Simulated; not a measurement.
In PBEsol in a plane-wave PAW code, GaN in the hexagonal phase (P6_222; Ga on 3d, N on 3c) relaxes to a = 3.125 Å, c = 7.359 Å. Its formation energy from the elements is -0.23 eV/atom, with no fitted shifts.

It is gapped at this level: 1.47 eV (smallest direct gap 1.49 eV). The valence maximum lies at A and the conduction minimum at Γ. Electrons at the band edge weigh 0.14 mₑ (isotropic). The hole mass is 0.47, 0.47, 1.1 mₑ (principal values).

An equation-of-state fit gives a bulk modulus of 199 GPa. The relaxed-ion elastic constants in GPa are C11 = 348, C12 = 109, C13 = 113, C33 = 453, C44 = 127. The elastic constants imply a Debye temperature near 662 K. Perturbation theory gives ε∞ = 7.55 (xx = yy), 7.90 (zz). Born charges are Ga +3.00, N -3.00 e.

The start of the workflow was typed in or built on a structure type; neither database checked (COD, Materials Project) lists it. It is not the phase usual at ambient conditions (space group No. 186, 216). Symmetry was held in the PBEsol relaxation; its stability against distortions is not shown here. The references are the lowest solids computed at this level, not always the standard phases (solids in place of the gases). Spin–orbit coupling is left out wherever it is not named.

Potentials: the later of the program's two PAW sets.
